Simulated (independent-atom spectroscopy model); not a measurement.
Calculated for a thin film: kinematic factor at the mean atomic weight, Rutherford cross section in the laboratory frame with L'Ecuyer screening, area = atoms × cross section. Energy loss, isotope splitting and nuclear resonances are left out, resolution is ideal, and atoms about as light as the ion give no peak. Conditions: 0.2 MeV ¹H ions, scattering angle 170°.

Question: Which composition gives this spectrum?

```tsv
energy (keV)	relative intensity
169.6	14.1
172.4	8.3
176.5	100.0
185.2	83.9
```

In this model the signal per atom, relative to the largest, is 0.252 for the peak at 169.6, 0.296 for the peak at 172.4, 0.447 for the peak at 176.5, 1.00 for the peak at 185.2.

A. Mg₂AlCr₃S₈
B. MgAlCrS₄
C. Mg₂Al₂CrS₁₆
D. Mg₂Al₃CrS₈

Answer: A. Assignments: 169.6 Mg, 172.4 Al, 176.5 S, 185.2 Cr. Intensity over signal per atom gives Mg 14.1/0.252 ≈ 56, Al 8.3/0.296 ≈ 28, S 100.0/0.447 ≈ 220, Cr 83.9/1.00 ≈ 84, in the ratio 2 : 1 : 8 : 3.
